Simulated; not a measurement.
Consider the following.

TmTe:
```cif
data_TeTm
_chemical_formula_sum 'Te1 Tm1'
_space_group_name_H-M_alt 'P 1'
_space_group_IT_number 1
_cell_length_a 4.44708
_cell_length_b 4.44708
_cell_length_c 4.44708
_cell_angle_alpha 60.000
_cell_angle_beta 60.000
_cell_angle_gamma 60.000
loop_
_space_group_symop_operation_xyz
  'x, y, z'
loop_
_atom_site_label
_atom_site_type_symbol
_atom_site_fract_x
_atom_site_fract_y
_atom_site_fract_z
_atom_site_occupancy
Te1 Te 0.00000 0.00000 0.00000 1
Tm1 Tm 0.50000 0.50000 0.50000 1
```
Starting moments (μB, in the order of the atoms Te Tm): 0.0 1.1.

This is the PBE-relaxed structure.

Q: All from PBE in a plane-wave PAW code, unless another level is named. Give the electronic character.

A: metallic (no gap).

Q: Next, the density of states at the Fermi level?

A: 1.5 states/eV per atom (mean over ±0.08 eV).

Space group Fm-3m (rock salt). The workflow started from an entry of the Crystallography Open Database (COD). Whether it is the stable phase at ambient conditions was not checked. The cell was relaxed with PBE under the symmetry of its start; whether a distortion lowers the energy is not shown. The final state is ferromagnetic, chosen from 3 collinear starts compared on coarse meshes (ties went to the first, and starts can fall back to one state), not a proven ground state. The 4f shell is in the valence, and the state reached may lie above the lowest one. The program gave a warning on the electronic state, which may not be the lowest. No Hubbard U is applied. Spin–orbit coupling is left out wherever it is not named.

Potentials: the later of the program's two PAW sets.
